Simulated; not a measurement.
Input:

Input:
```yaml
crystal:
  lattice:
    - [3.6106174108, 0.0, 0.0]
    - [0.0, 3.6106174108, 0.0]
    - [0.0, 0.0, 6.219394904]
  atoms:
    - { symbol: Ni, position: [0.5, 0.5, 0.0] }
    - { symbol: Ni, position: [0.0, 0.0, 0.0] }
    - { symbol: Ge, position: [0.5, 0.0, 0.2440537103] }
    - { symbol: Ge, position: [0.0, 0.5, 0.7559462897] }
    - { symbol: Pd, position: [0.5, 0.0, 0.6398675718] }
    - { symbol: Pd, position: [0.0, 0.5, 0.3601324282] }
kpoints:
  mp_grid: { grid: [11, 11, 7] }
  band_path:
    path:
      - [[0.0, 0.0, 0.0], [0.0, 0.5, 0.0], [0.5, 0.5, 0.0], [0.0, 0.0, 0.0], [0.0, 0.0, 0.5], [0.0, 0.5, 0.5], [0.5, 0.5, 0.5], [0.0, 0.0, 0.5]]  # Γ-X-M-Γ-Z-R-A-Z
      - [[0.0, 0.5, 0.0], [0.0, 0.5, 0.5]]  # X-R
      - [[0.5, 0.5, 0.0], [0.5, 0.5, 0.5]]  # M-A
    npoints: 12
hamiltonian:
  xc: r2scan
  pseudopotentials: { paw: { folder: ./paw }, kind: paw }
scf:
  n_extra_bands: 12
  convergence: { dr2_threshold: 0.0000000001 }
  occupations: { method: gaussian, width: 0.05 }
checkpoint: { write: metal.run }
output:
  forces: true
  stress: true
  eigenvalues: true
  cutoff_correction: 700 eV
  dos:
    e_range: [-15.0, 12.0]
    de: 0.05
    nscf_kmesh: { grid: [17, 17, 10] }
    projected: { site_lists: { cell: [Ge, Ni, Pd] } }
```

Output (shortened):

```
Pseudopotential: Ni, paw, valence charge 18
Pseudopotential: Ge, paw, valence charge 14
Pseudopotential: Pd, paw, valence charge 18
Functional definition: r2SCAN
Crystal: 6 atoms, lattice volume = 81.080 Å³
Basis set: ecut = 500 eV, 2087 PW (Γ), exchange–correlation on 108×108×192 points (64 copies of the dense FFT grid, shifted against one another)
Bands: 62, of which v1, the nominal top of the filled ones, is band 50 counted from 1 (49 counted from 0)
Symmetry: 16 space group operations
Space group: P4/nmm (ITA 129), of the structure as read, at distance tolerance 4.3e-5 Å
k-points: 84 of 847
SCF iter   1: F=—  HF=-34299.657757 eV  |F-HF|=—  |Δ(HF+E_count)|=         —  Δρ=4.28e-1  dr2=2.72e2  dr2_τ=4.40e0  ethr=3.10e-3  ⟨swp⟩=5.8  Hψ=19212  notcnv=0  defer=10
preconditioner: auto → Kerker (q_TF=auto, 2.825 Å⁻¹)
SCF iter   2: F=—  HF=-34277.707029 eV  |F-HF|=—  |Δ(HF+E_count)|=    2.20e1  Δρ=3.56e-1  dr2=5.60e1  dr2_τ=4.66e0  ethr=3.10e-3  ⟨swp⟩=4.0  Hψ=13433  notcnv=0  defer=445
SCF iter   3: F=—  HF=-34272.986401 eV  |F-HF|=—  |Δ(HF+E_count)|=    4.72e0  Δρ=1.31e-1  dr2=2.64e1  dr2_τ=1.04e-1  ethr=3.10e-3  ⟨swp⟩=4.0  Hψ=13152  notcnv=0  defer=574
SCF iter   4: F=—  HF=-34271.408357 eV  |F-HF|=—  |Δ(HF+E_count)|=    1.58e0  Δρ=5.22e-2  dr2=8.82e0  dr2_τ=2.62e-2  ethr=3.10e-3  ⟨swp⟩=2.2  Hψ=6697  notcnv=0  defer=541
SCF iter   5: F=—  HF=-34270.690360 eV  |F-HF|=—  |Δ(HF+E_count)|=   7.18e-1  Δρ=6.62e-2  dr2=2.18e0  dr2_τ=3.46e-2  ethr=3.10e-3  ⟨swp⟩=3.0  Hψ=7530  notcnv=0  defer=545
SCF iter   6: F=—  HF=-34270.667209 eV  |F-HF|=—  |Δ(HF+E_count)|=   2.32e-2  Δρ=2.57e-2  dr2=3.70e-1  dr2_τ=7.16e-3  ethr=2.18e-3  ⟨swp⟩=2.1  Hψ=6488  notcnv=0  defer=566
SCF iter   7: F=—  HF=-34270.620925 eV  |F-HF|=—  |Δ(HF+E_count)|=   4.63e-2  Δρ=2.92e-2  dr2=9.55e-1  dr2_τ=6.12e-3  ethr=3.70e-4  ⟨swp⟩=3.0  Hψ=8967  notcnv=0  defer=566
SCF iter   8: F=—  HF=-34270.579293 eV  |F-HF|=—  |Δ(HF+E_count)|=   4.16e-2  Δρ=2.00e-2  dr2=3.91e-1  dr2_τ=2.43e-3  ethr=3.70e-4  ⟨swp⟩=1.6  Hψ=6174  notcnv=0  defer=571
SCF iter  18: F=-34270.552516 eV  HF=-34270.552516 eV  |F-HF|=3.64e-11  |Δ(HF+E_count)|=  5.82e-11  Δρ=2.15e-7  dr2=2.81e-11  dr2_τ=1.01e-12  ethr=1.00e-12  ⟨swp⟩=9.9  Hψ=27242  notcnv=0
SCF 1 converged in 18 iterations: F = -34270.552516 eV  dr2 = 2.81e-11
NSCF: frozen V_eff on 111 k-points
NSCF: frozen V_eff on 270 k-points
SCF converged after 18 iterations
Free energy (F): -34270.552516 eV
Harris-Foulkes:  -34270.552516 eV  (|F-HF|=3.64e-11)
Internal energy: -34270.550990 eV  (E = F + TS)
E sigma→0 (E₀):  -34270.551753 eV
Entropy (-TS):   -0.001527 eV (-0.254 meV/atom)
Estimated correction to a cutoff of 700 eV: -0.016522 eV
Fermi energy:    17.714542 eV
--- Per-component energies (eV) ---
  E_band       = -1129.726285
  E_kinetic    = 1774.548995
  E_local      = -13813.060308  (includes V_loc(G=0)·N_el)
  E_nonlocal   = 955.928828
  E_hartree    = 6757.912162
  E_xc         = -612.548976
  E_vxc        = -842.300476  (∫ρ·V_xc dr)
  E_paw        = -15066.247801  (= ΣΔE_a)
  E_vpaw       = -2778.707560  (= ΣTr[D̂ρ^β])
  E_aug_tail   = 0.001248  (compensation charges beyond the density's cutoff)
  E_vtau       = 58.039194  (kinetic-family band-sum trace: ∫τ·v_τ [+ j·A + Jᵃ·Aᵃ] dr)
  E_ewald      = -14263.409315
  E_core_change = -3.675823  (= ΣΔE_core)
  E_smearing   = -0.001527  (= −TS)
  E_closure    = 0.000000  (closes the sum)
  Σ components = -34270.552516   (vs F -34270.552516, Δ=0.00e0)
  [band-id]    e_kinetic+e_local+e_nonlocal+2·e_hartree+e_vxc+e_vpaw+e_augmentation_tail+e_vtau = -1129.725753   (vs E_band -1129.726285, Δ=5.32e-4)
--- Forces (eV/Å), atoms counted from 1 ---
  atom   1  Ni     0.00000000     0.00000000     0.00000000
  atom   2  Ni     0.00000000     0.00000000     0.00000000
  atom   3  Ge     0.00000000     0.00000000    -0.00004674
  atom   4  Ge     0.00000000     0.00000000     0.00004674
  atom   5  Pd     0.00000000     0.00000000     0.00000883
  atom   6  Pd     0.00000000     0.00000000    -0.00000883
  max |Σ_I F_I| component: 0.00e0 eV/Å
--- Stress (GPa, compression-positive) ---
       -0.007828       0.000000       0.000000
        0.000000      -0.007828       0.000000
        0.000000       0.000000       0.007472
  P = ⅓ Tr σ = -0.0027 GPa (-0.027 kbar)
--- Band table (eV; the first three rows and the last of 84) ---
  k-point 0: bands = ["-89.4100", "-89.3934", "-69.7784", "-69.7704", "-48.3645", "-48.3645", "-48.3362", "-48.3176", "-48.2792", "-48.2792", "-34.7561", "-34.7236", "-34.6888", "-34.6888", "-34.6516", "-34.6516", "-7.8902", "-7.8842", "-7.8746", "-7.8706", …
  k-point 1: bands = ["-89.4100", "-89.3934", "-69.7784", "-69.7704", "-48.3645", "-48.3645", "-48.3362", "-48.3175", "-48.2792", "-48.2792", "-34.7561", "-34.7236", "-34.6888", "-34.6888", "-34.6516", "-34.6516", "-7.8900", "-7.8844", "-7.8744", "-7.8707", …
  k-point 2: bands = ["-89.4100", "-89.3934", "-69.7784", "-69.7704", "-48.3645", "-48.3645", "-48.3362", "-48.3175", "-48.2792", "-48.2792", "-34.7560", "-34.7237", "-34.6888", "-34.6888", "-34.6516", "-34.6516", "-7.8894", "-7.8849", "-7.8739", "-7.8712", …
  k-point 83: bands = ["-89.4017", "-89.4014", "-69.7738", "-69.7736", "-48.3744", "-48.3727", "-48.3269", "-48.3265", "-48.2733", "-48.2715", "-34.7394", "-34.7384", "-34.7023", "-34.7010", "-34.6553", "-34.6548", "-7.8805", "-7.8804", "-7.8660", "-7.8660", …
```

Cost: roughly 6 core-minutes on shared cores.

The first step of the workflow began from a Materials Project structure, measured or hypothetical; the Crystallography Open Database copy checked does not list it. Its standing as an ambient phase is unchecked. The cell was relaxed with r²SCAN under the symmetry of its start; whether a distortion lowers the energy is not shown. The run is not spin-polarised. Spin–orbit coupling is left out wherever it is not named.

Potentials: the earlier of the program's two PAW sets. The files were generated under PBE; for other functionals the program regenerates the frozen cores, and for LDA and PBEsol the local potential too.

The program is a plane-wave DFT code.
